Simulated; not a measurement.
Input:

MnO₂:
```cif
data_Mn4O8
_chemical_formula_sum 'Mn4 O8'
_space_group_name_H-M_alt 'P 1'
_space_group_IT_number 1
_cell_length_a 6.93268
_cell_length_b 6.93268
_cell_length_c 9.48538
_cell_angle_alpha 48.014
_cell_angle_beta 131.986
_cell_angle_gamma 156.289
loop_
_space_group_symop_operation_xyz
  'x, y, z'
loop_
_atom_site_label
_atom_site_type_symbol
_atom_site_fract_x
_atom_site_fract_y
_atom_site_fract_z
_atom_site_occupancy
Mn1 Mn 0.16433 0.83567 0.81967 1
Mn2 Mn 0.64827 0.35173 0.47799 1
Mn3 Mn 0.83567 0.16433 0.18033 1
Mn4 Mn 0.35173 0.64827 0.52201 1
O1 O 0.79055 0.20945 0.94128 1
O2 O 0.16112 0.83888 0.35979 1
O3 O 0.20945 0.79055 0.05872 1
O4 O 0.83888 0.16112 0.64021 1
O5 O 0.54175 0.45825 0.72021 1
O6 O 0.14938 0.85062 0.60834 1
O7 O 0.45825 0.54175 0.27979 1
O8 O 0.85062 0.14938 0.39166 1
```
The run is spin-polarised.

This is the r²SCAN-relaxed structure.

**Question.** All from DFT-r²SCAN with PAW potentials, unless another level is named. Estimate the magnetic order.

**Answer.** antiferromagnetic.

**Question.** Next, the Bader charges?

**Answer.** Mn +2.00, O -1.05 to -0.95 e.

Space group C2/m. The workflow started from an entry of the Crystallography Open Database (COD), which files this formula under 4 space groups. It is not the phase usual at ambient conditions (space group No. 136). Symmetry was held in the r²SCAN relaxation, as lowered by the spin order; its stability against distortions is not shown here. Spin order of the final state: antiferromagnetic, chosen from 2 collinear starts compared on coarse meshes (ties went to the first, and starts can fall back to one state), not a proven ground state. The program gave a warning on the electronic state, which may not be the lowest. No Hubbard U is applied.

Potentials: the later of the program's two PAW sets.
